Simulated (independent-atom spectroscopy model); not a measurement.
X-ray reflectivity of Nb₂O₅ / Al₂O₃

Model calculation of the specular X-ray reflectivity by Parratt recursion with Névot-Croce roughness and Henke factors; no beam divergence or background; θ is the grazing angle of incidence, not 2θ. Photon energy 17479.3 eV; layers from the top.

```csv
layer,density (g/cm³),thickness (nm),roughness of its top (nm)
Nb₂O₅,4.38,29.1,0.4
Al₂O₃,3.95,substrate,0.35
```

(θ (°), log₁₀ R): (0.070, -0.01), (0.090, -0.01), (0.110, -0.01), (0.130, -0.05), (0.150, -0.92), (0.170, -1.31), (0.190, -1.59), (0.210, -1.84), (0.230, -2.03), (0.250, -2.22), (0.270, -2.39), (0.290, -2.52), (0.310, -2.67), (0.330, -2.80), (0.350, -2.91), (0.370, -3.02), (0.390, -3.14), (0.410, -3.23), (0.430, -3.33), (0.450, -3.44), (0.470, -3.52), (0.490, -3.60), (0.510, -3.70), (0.530, -3.78), (0.550, -3.85), (0.570, -3.93), (0.590, -4.02), (0.610, -4.09), (0.630, -4.15), (0.650, -4.24), (0.670, -4.31), (0.690, -4.37), (0.710, -4.44), (0.730, -4.52), (0.750, -4.58), (0.770, -4.64), (0.790, -4.72), (0.810, -4.78), (0.830, -4.84), (0.850, -4.91), (0.870, -4.98), (0.890, -5.03), (0.910, -5.09), (0.930, -5.17), (0.950, -5.23), (0.970, -5.28), (0.990, -5.35), (1.010, -5.42), (1.030, -5.46), (1.050, -5.53), (1.070, -5.60), (1.090, -5.65), (1.110, -5.71), (1.130, -5.78), (1.150, -5.84), (1.170, -5.89), (1.190, -5.95), (1.210, -6.03), (1.230, -6.08), (1.250, -6.13)

The reflectivity stays below one half from 0.15° on. Away from its ends the grid shows no minima deeper than 0.02 in log₁₀ R, and log₁₀ R is -6.1 at 1.25°. Above the critical angle this step would barely resolve the fastest fringes.
